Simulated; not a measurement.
MgTl (CsCl type, space group No. 221) at seven volumes, PBE (plane waves, PAW), scaled uniformly. One row is withheld.

| V (Å³/atom) | P (GPa) |
|---|---|
| 22.946 | 3.95 |
| 23.702 | 2.40 |
| 24.459 | 1.09 |
| 25.215 | 0.00 |
| 25.972 | -0.91 |
| 26.728 | ? |
| 27.485 | -2.27 |

Fit the shown pressures and predict the withheld one.

P = (3/2)B₀(x^(7/2) − x^(5/2))[1 + (3/4)(B′ − 4)(x − 1)] with x = (V₀/V)^(2/3). Least squares on the six rows gives V₀ = 25.217 Å³/atom, B₀ = 32.9 GPa, B′ = 5.12. At V = 26.728, x = 0.9619 and P = -1.65 GPa. The run itself gave -1.66 GPa.

Space group Pm-3m (CsCl type). The first step of the workflow began from a Materials Project structure, measured or hypothetical; the Crystallography Open Database files this formula in space group No. 221, but the cells were not matched. Its standing as an ambient phase is unchecked. Symmetry was held in the PBE relaxation; of distortions, only those at the zone centre were tested. Scalar-relativistic: spin–orbit coupling is off unless named, which matters more the heavier the elements.

Potentials: the later of the program's two PAW sets.
